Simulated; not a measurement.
Input:

Input:
```yaml
crystal:
  lattice:
    - [4.8099149294, 0.0, 0.0]
    - [-2.4049574647, 4.1655085189, 0.0]
    - [0.0, 0.0, 26.0]
  periodic: [true, true, false]
  atoms:
    - { symbol: Ag, position: [0.3333333333, 0.6666666667, 0.5] }
    - { symbol: Ag, position: [0.6666666667, 0.3333333333, 0.5] }
kpoints:
  mp_grid: { grid: [18, 18, 1] }
basis: { xc_grid: 2 }
hamiltonian:
  xc: pbe
  pseudopotentials: { kind: paw }
scf:
  occupations: { method: gaussian, width: 0.1 }
relax:
  f_tol: 0.005
  max_steps: 150
output:
  eigenvalues: true
  stress: true
  write_potential: true
  volumetric_format: []
```

Output (shortened):

```
WARN output.stress: scf.convergence.dr2_threshold = 1e-7 eV (the SCF's general default) is looser than the 2e-10 eV advised for a printed stress (1e-10 eV for …
Pseudopotential: Ag, paw, valence charge 19
Functional definition: PBE
Crystal: 2 atoms, lattice volume = 520.929 Å³
Basis set: ecut = 420 eV, 10095 PW (Γ), exchange–correlation on 72×72×360 points (8 copies of the dense FFT grid, shifted against one another)
Bands: 23, of which v1, the nominal top of the filled ones, is band 19 counted from 1 (18 counted from 0)
Symmetry: 24 space group operations
Space group: P6/mmm (ITA 191), of the structure as read, at distance tolerance 8.0e-5 Å
k-points: 37 of 324
SCF iter   1: F=—  HF=-15178.988052 eV  |F-HF|=—  |Δ(HF+E_count)|=         —  Δρ=9.87e-4  dr2=7.79e-3  ethr=1.77e-3  ⟨swp⟩=11.5  Hψ=5244  notcnv=0  defer=1
preconditioner: auto → LDOS
SCF iter   2: F=—  HF=-15178.998389 eV  |F-HF|=—  |Δ(HF+E_count)|=   1.03e-2  Δρ=1.93e-3  dr2=1.76e-2  ethr=2.05e-5  ⟨swp⟩=3.1  Hψ=2392  notcnv=0
SCF iter   3: F=—  HF=-15178.993686 eV  |F-HF|=—  |Δ(HF+E_count)|=   4.70e-3  Δρ=4.84e-4  dr2=9.81e-4  ethr=2.05e-5  ⟨swp⟩=2.3  Hψ=1694  notcnv=0
SCF iter   4: F=—  HF=-15178.993397 eV  |F-HF|=—  |Δ(HF+E_count)|=   2.88e-4  Δρ=3.21e-5  dr2=6.29e-6  ethr=2.58e-6  ⟨swp⟩=3.8  Hψ=2016  notcnv=0
SCF iter   5: F=—  HF=-15178.993348 eV  |F-HF|=—  |Δ(HF+E_count)|=   4.89e-5  Δρ=3.85e-6  dr2=8.40e-8  ethr=1.66e-8  ⟨swp⟩=2.6  Hψ=1424  notcnv=0
SCF iter   6: F=-15178.993348 eV  HF=-15178.993348 eV  |F-HF|=3.49e-9  |Δ(HF+E_count)|=   7.75e-8  Δρ=1.11e-6  dr2=8.30e-9  ethr=2.21e-10  ⟨swp⟩=16.3  Hψ=8837  notcnv=0
the search or the solves at the SCF's close seem to have found levels that the self-consistency loop had missed (the run counts 1) …
SCF 1 converged in 6 iterations: F = -15178.993348 eV  dr2 = 8.30e-9
relax step   1: F+E_penalty+E_count = -15178.99334838 eV  Δ(F+E_penalty+E_count) = +0.000e0 eV  max|allowed force component| = 6.476e-17 eV/Å  Δτ_max = 0.0000 Å  (6 SCF iters, accepted)
the relaxation is at rest under the 24 symmetry operations that the run kept from its start: a minimum is not shown …
SCF converged after 6 iterations
Free energy (F): -15178.993348 eV
Harris-Foulkes:  -15178.993348 eV  (|F-HF|=3.49e-9)
Internal energy: -15178.992057 eV  (E = F + TS)
E sigma→0 (E₀):  -15178.992702 eV
Entropy (-TS):   -0.001292 eV (-0.646 meV/atom)
Fermi energy:    -4.689775 eV
--- Per-component energies (eV) ---
  E_band       = -1264.771471
  E_kinetic    = 1055.279396
  E_local      = -45201.807308  (includes V_loc(G=0)·N_el)
  E_nonlocal   = 162.970257
  E_hartree    = 22006.531950
  E_xc         = -365.844780
  E_vxc        = -464.098596  (∫ρ·V_xc dr)
  E_paw        = -7808.000712  (= ΣΔE_a)
  E_vpaw       = -830.168903  (= ΣTr[D̂ρ^β])
  E_aug_tail   = 0.000617  (compensation charges beyond the density's cutoff)
  E_ewald      = 14971.878525
  E_smearing   = -0.001292  (= −TS)
  E_closure    =  0.000000  (closes the sum)
  Σ components = -15178.993348   (vs F -15178.993348, Δ=0.00e0)
  [band-id]    e_kinetic+e_local+e_nonlocal+2·e_hartree+e_vxc+e_vpaw+e_augmentation_tail = -1264.760638   (vs E_band -1264.771471, Δ=1.08e-2)
--- Forces (eV/Å), atoms counted from 1 ---
  atom   1  Ag     0.00000000     0.00000000     0.00000000
  atom   2  Ag     0.00000000     0.00000000     0.00000000
  max |Σ_I F_I| component: 1.85e-17 eV/Å
--- 2D stress c σ (N/m, compression-positive) ---
       -1.046770       0.000000       0.000000
        0.000000      -1.046770       0.000000
        0.000000       0.000000       0.000000
  P = ½ c Tr σ = -1.0468 N/m
--- Band table (eV; the first three rows and the last of 37) ---
  k-point 0: bands = ["-95.6157", "-95.6002", "-59.1870", "-59.1870", "-59.0941", "-59.0941", "-59.0554", "-59.0375", "-8.9190", "-8.3750", "-8.3750", "-8.3129", "-8.3129", "-8.0307", "-8.0307", "-7.5125", "-7.5125", "-7.4485", "-7.1068", "-2.7366", "-0.2216 …
  k-point 1: bands = ["-95.6156", "-95.6003", "-59.1872", "-59.1865", "-59.0946", "-59.0939", "-59.0553", "-59.0376", "-8.9106", "-8.4119", "-8.4085", "-8.3167", "-8.3107", "-7.9938", "-7.9847", "-7.5197", "-7.5086", "-7.4496", "-7.0891", "-2.7026", "-0.1956 …
  k-point 2: bands = ["-95.6153", "-95.6006", "-59.1878", "-59.1849", "-59.0963", "-59.0933", "-59.0549", "-59.0379", "-8.8881", "-8.4889", "-8.4804", "-8.3275", "-8.3044", "-7.9121", "-7.8812", "-7.5403", "-7.4976", "-7.4519", "-7.0335", "-2.6019", "-0.1180 …
  k-point 36: bands = ["-95.6079", "-95.6079", "-59.1960", "-59.1407", "-59.1407", "-59.0851", "-59.0464", "-59.0464", "-9.1325", "-8.6213", "-8.6213", "-8.4995", "-7.9804", "-7.9804", "-7.5985", "-7.5985", "-7.3490", "-6.8766", "-4.6407", "-4.6407", …
  ° read free of the cell's end (the report's vacuum.weakly_bound_levels)
--- Relaxed structure (1 steps of the walk, 1 accepted, 0 SCFs on fresh bases) ---
  F+E_penalty+E_count = -15178.99334838 eV   max|allowed force component| = 6.476e-17 eV/Å
  cell:  # Å, volume = 520.9293 Å³
    - [4.809914929398594, 0.0, 0.0]
    - [-2.404957464699297, 4.165508518901218, 0.0]
    - [0.0, 0.0, 26.0]
  atoms:
    - { symbol: Ag, position: [0.3333333333333333, 0.6666666666666666, 0.5] }
    - { symbol: Ag, position: [0.6666666666666665, 0.3333333333333333, 0.5] }
```

Cost: roughly 26 core-seconds on shared cores.

This run is a variant of the relaxed cell: strain +4 % along x, +4 % along y, atoms relaxed.

The layer was typed in or built on a layer type; whether it exists free-standing was not checked. It is flat by the symmetry kept. The strained cell keeps its size and symmetry.

Potentials: the later of the program's two PAW sets.

The program is a plane-wave DFT code.
